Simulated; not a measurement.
MgSe:
Space group Fm-3m (No. 225); a = b = c = 5.508 Å, α = β = γ = 90.00°

```csv
atom,site,symmetry,x,y,z
Se,4a,m-3m,0.0000,0.0000,0.0000
Mg,4b,m-3m,0.5000,0.5000,0.5000
```
(The calculation used a cell of 2 atoms; values per cell refer to that cell.)

Relaxed with PBE. Independent-particle spectrum: no excitons, no local fields, no scissors shift; 0.1 eV broadening; ε₁ of the summed bands alone.

### Question
Tabulate the dielectric function from the unnamed program at the PBE level (PAW).

### Answer


```csv
E (eV),ε₁ xx,ε₂ xx
0.0,7.11,0.00
0.4,7.14,0.00
0.8,7.25,0.00
1.2,7.45,0.00
1.6,7.76,0.00
2.0,8.24,0.00
2.4,9.20,0.15
2.8,9.81,0.79
3.2,10.85,1.09
3.6,13.16,2.76
4.0,14.24,5.23
4.4,16.01,11.99
4.8,10.34,15.31
5.2,3.10,21.55
5.6,-3.04,9.73
6.0,1.63,7.06
6.4,2.50,9.68
6.8,-1.59,11.31
7.2,-3.77,9.57
7.6,-4.05,7.13
8.0,-4.71,4.99
8.4,-3.85,3.73
8.8,-3.27,3.21
9.2,-2.92,2.62
9.6,-2.55,2.39
10.0,-2.50,2.10
10.4,-2.28,1.54
10.8,-1.92,1.31
11.2,-1.78,1.15
11.6,-1.52,0.93
12.0,-1.38,0.78
```

### Question
From ε at 3.9 eV (xx: 13.86 + 4.59i), find n, k, the normal reflectivity and the absorption coefficient.

### Answer
n = 3.77, k = 0.608, R = 35 %, α = 2kE/ħc = 240000 cm⁻¹.

With all bands, ε∞ without local fields is 7.15. DFPT, with local fields, gives 6.62.

The PBE relaxation kept the symmetry of its start; phonons on a q-mesh show no instability. Scalar-relativistic: spin–orbit coupling is off unless named, which matters more the heavier the elements.

Potentials: the later of the program's two PAW sets.
